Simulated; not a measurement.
A starting guess for NbP:

```yaml
crystal:
  lattice:
    - [3.31327, 0.00000, 0.00000]
    - [-1.65664, 2.86938, 0.00000]
    - [0.00000, 0.00000, 3.23359]
  atoms:
    - { symbol: Nb, position: [0.00000, 0.00000, 0.00000] }
    - { symbol: P, position: [0.66667, 0.33333, 0.50000] }
```

Problem. What pressure does PBEsol (plane waves, PAW) find here?

Solution. 4.3 GPa.

Problem. Cell and atoms are relaxed under the start's symmetry. What changes?

Solution. The volume grows by 1.4 % and the energy changes by -10 meV/atom; space group P-6m2. Structure at the end of this first relaxation, on a coarse k-mesh:
```yaml
crystal:
  lattice:
    - [3.29046, 0.00000, 0.00000]
    - [-1.64523, 2.84962, 0.00000]
    - [0.00000, 0.00000, 3.32582]
  atoms:
    - { symbol: Nb, position: [0.00000, 0.00000, 0.00000] }
    - { symbol: P, position: [0.66667, 0.33333, 0.50000] }
```

The cell is a constructed one: a structure type filled with these elements; neither database checked (COD, Materials Project) lists it. COD files the formula under space group No. 141, though the accepted ambient structure of NbP is a closely related tetragonal one without an inversion centre. This hexagonal cell is a model, not that phase. The PBEsol relaxation kept the symmetry of its start; its stability against distortions is not shown here. The run is not spin-polarised.

Potentials: the later of the program's two PAW sets.
